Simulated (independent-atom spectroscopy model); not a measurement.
## Electron backscattering and penetration of Tl₂CdGeTe₄

Material: Tl₂CdGeTe₄, density 7.374 g/cm³ (from a cell in the Crystallography Open Database). Simulated by single-scattering Monte Carlo in a thick homogeneous target (6000 tracks per energy, so values carry statistical noise): Dirac partial-wave elastic cross sections of free atoms and continuous slowing down by the Joy-Luo formula, without straggling or secondary electrons. Tracks are followed down to 3 % of the beam energy or 100 eV, whichever is larger.

Input settings:

```yaml
task: "sem"
elements: ["Tl", "Cd", "Ge", "Te"]
counts: [2, 1, 1, 4]
density: 7.374   # g/cm^3
beam_energy: [3, 30, 50]   # keV
tilt: 30   # deg
```

Beam tilt 30° from the normal.

```csv
beam (keV),backscatter coefficient,mean exit energy / beam energy,depth holding 99 % of tracks (nm),median deposition depth (nm),radius holding 90 % of exits (nm)
3,0.44,0.73,81,22,39
30,0.48,0.77,2500,700,1400
50,0.49,0.78,5700,1600,3100
```

Run: 2.8 s of CPU time on 1 thread of Intel(R) Xeon(R) Processor @ 2.60GHz (shared host), peak memory 0.87 GiB.
